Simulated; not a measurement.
AlP in space group P6_222 (No. 180; Al on 3d, P on 3c) at seven volumes, the unnamed program at the PBEsol level (PAW), shape and atoms relaxed at each. One row is withheld.

```tsv
V (Å³/atom)	P (GPa)	gap on the k-mesh (eV)
16.556	10.98	0.64
17.102	?	?
17.647	3.12	0.80
18.193	0.01	0.84
18.739	-2.66	0.87
19.285	-4.95	0.90
19.831	-6.90	0.92
```

**Question.** Fit the shown pressures and predict the withheld one.

**Answer.** P = (3/2)B₀(x^(7/2) − x^(5/2))[1 + (3/4)(B′ − 4)(x − 1)] with x = (V₀/V)^(2/3). Least squares on the six rows gives V₀ = 18.195 Å³/atom, B₀ = 95.7 GPa, B′ = 4.13. At V = 17.102, x = 1.0422 and P = 6.74 GPa. The run itself gave 6.75 GPa.

**Question.** Do the same for the gap.

**Answer.** A parabola in y = ln(V/V₀) gives E_g = 0.84 + (1.5)y + (-7)y² eV; at y = -0.0620 that is 0.72 eV. The run gave 0.73 eV.

The start of the workflow was typed in or built on a structure type; neither database checked (COD, Materials Project) lists it. It is not the phase usual at ambient conditions (space group No. 216). The cell was relaxed with PBEsol under the symmetry of its start; of distortions, only those at the zone centre were tested.

Potentials: the later of the program's two PAW sets.
